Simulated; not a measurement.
Consider the following.

CaI₂:
```
CELL_PARAMETERS angstrom
      4.48979     0.00000     0.00000
     -2.24490     3.88828     0.00000
      0.00000     0.00000     7.05712
ATOMIC_POSITIONS crystal
  Ca 0.00000 0.00000 0.00000
  I  0.33333 0.66667 0.25021
  I  0.66667 0.33333 0.74979
```

This is the r²SCAN+D4-relaxed structure.

**Question.** All from plane-wave PAW r²SCAN+D4, unless another level is named. Estimate the electronic dielectric constant ε∞ (DFPT).

**Answer.** 3.60 (xx = yy), 3.30 (zz).

**Question.** Next, the Bader charges?

**Answer.** Ca +1.52, I -0.76 e.

**Question.** And the static dielectric constant ε0 (ions relaxed, cell fixed)?

**Answer.** 6.34 (xx = yy), 3.97 (zz).

**Question.** What about the Born charges (a third of the trace)?

**Answer.** Ca +2.14, I -1.07 e.

Space group P-3m1 (CdI2 type). The first step of the workflow began from a Materials Project structure, measured or hypothetical; the Crystallography Open Database files this formula in space group No. 164, but the cells were not matched. Whether it is the stable phase at ambient conditions was not checked. The cell was relaxed with r²SCAN+D4 under the symmetry of its start; phonons on a q-mesh show no instability. Scalar-relativistic: spin–orbit coupling is off unless named, which matters more the heavier the elements.

Potentials: the later of the program's two PAW sets.
